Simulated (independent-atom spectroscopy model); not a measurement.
Model calculation of the refractive index n = 1 − δ + i β from Henke atomic scattering factors, independent atoms; the tables cover 30 eV to 30 keV.

The intended calculation: YbSn₂Pd, density 9.479 g/cm³, photon energy 6403.8 eV.

Q: The run returned δ = 3.896e-02 and β = 5.326e-03. What was wrong with the input?

A: The density was typed in kg/m³, 1000 times too large, and δ and β scale with it. The sound input gives δ = 3.896e-05 and β = 5.326e-06. The typed input was:

```yaml
formula: YbSn2Pd
density: 9479   # g/cm3
photon_energy: 6403.8   # eV
```
